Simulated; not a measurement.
In plane-wave PAW PBE, AlCo in the rock salt structure (Fm-3m) relaxes to a = 4.788 Å. Co has 6 nearest neighbours from 2.39 Å (octahedral); Al has 6 nearest neighbours from 2.39 Å (octahedral). Its formation energy from the elements is 0.25 eV/atom, with no fitted shifts.

Electronic character: metallic (no gap). The magnetic state found is non-magnetic (starting moments vanished).

The bulk modulus is 1200 kbar.

The start of the workflow was typed in or built on a structure type; neither database checked (COD, Materials Project) lists it. Its standing as an ambient phase is unchecked. The cell was relaxed with PBE under the symmetry of its start; its stability against distortions is not shown here. The workflow began spin-polarised and lost its moments. Its formation energy is positive at this level, so the cell may be metastable or incomplete. The references are the lowest solids computed at this level, not always the standard phases.

Potentials: the later of the program's two PAW sets.
